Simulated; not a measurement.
EuAlSi in space group P-6m2 (No. 187; Eu on 1e, Al on 1b, Si on 1d), plane-wave PAW r²SCAN, all energies at zero smearing, with the estimated change up to a 700 eV cutoff added, with one set of potentials and settings (totals compare only within such a set). Cell of 6 atoms (2 Eu, 2 Al, 2 Si): -19922.785 eV.

```json
[
 {"element": "Eu", "reference phase": "P6_3/mmc, 2 atoms in the cell, spin-polarised", "E (eV/atom)": "-8780.2119"},
 {"element": "Al", "reference phase": "Fm-3m, 1 atoms in the cell", "E (eV/atom)": "-540.4083"},
 {"element": "Si", "reference phase": "Fd-3m, 2 atoms in the cell", "E (eV/atom)": "-639.0667"}
]
```

Formation energy per atom, worked out: (-19922.785 − 2×(-8780.2119) − 2×(-540.4083) − 2×(-639.0667))/6 = -0.569 eV/atom (-55 kJ per mol of atoms), at 0 K, without zero-point energy or fitted corrections.

The workflow started from a Materials Project entry (that database holds measured and hypothetical structures alike); the Crystallography Open Database copy checked does not list it. With Al and Si taken as one species the cell has the higher symmetry P6/mmm, so it may be an ordered model of a mixed-site phase. Whether it is the stable phase at ambient conditions was not checked. The cell was relaxed with r²SCAN under the symmetry of its start, as lowered by the spin order; its stability against distortions is not shown here. Spin order of the final state: antiferromagnetic, chosen from 4 collinear starts compared on coarse meshes (ties went to the first, and starts can fall back to one state), not a proven ground state. The 4f shell is in the valence, and the state reached may lie above the lowest one. Other orbital occupations within this spin state were not tried. No Hubbard U is applied. The references are the lowest solids computed at this level, not always the standard phases. Scalar-relativistic: spin–orbit coupling is off unless named, which matters more the heavier the elements.

Potentials: the later of the program's two PAW sets.
